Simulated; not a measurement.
A starting guess for ZrSi2:

```
CELL_PARAMETERS angstrom
      1.86500    -7.36000     0.00000
      1.86500     7.36000     0.00000
      0.00000     0.00000     3.67000
ATOMIC_POSITIONS crystal
  Si 0.93900 0.06100 0.75000
  Si 0.06100 0.93900 0.25000
  Si 0.25000 0.75000 0.75000
  Si 0.75000 0.25000 0.25000
  Zr 0.60400 0.39600 0.75000
  Zr 0.39600 0.60400 0.25000
```

What pressure and largest force component does DFT-r²SCAN with PAW potentials find here?

-1.3 GPa and 1.15 eV/Å.

Cell and atoms are relaxed under the start's symmetry. What changes?

The volume shrinks by 0.2 % and the energy changes by -30 meV/atom; space group Cmcm. Structure at the end of this first relaxation, on a coarse k-mesh:
```
CELL_PARAMETERS angstrom
      1.84343    -7.44234     0.00000
      1.84343     7.44234     0.00000
      0.00000     0.00000     3.66502
ATOMIC_POSITIONS crystal
  Si 0.94844 0.05156 0.75000
  Si 0.05156 0.94844 0.25000
  Si 0.24985 0.75015 0.75000
  Si 0.75015 0.24985 0.25000
  Zr 0.60613 0.39387 0.75000
  Zr 0.39387 0.60613 0.25000
```

The r²SCAN relaxation kept the symmetry of its start. The run is not spin-polarised.

Potentials: the later of the program's two PAW sets.
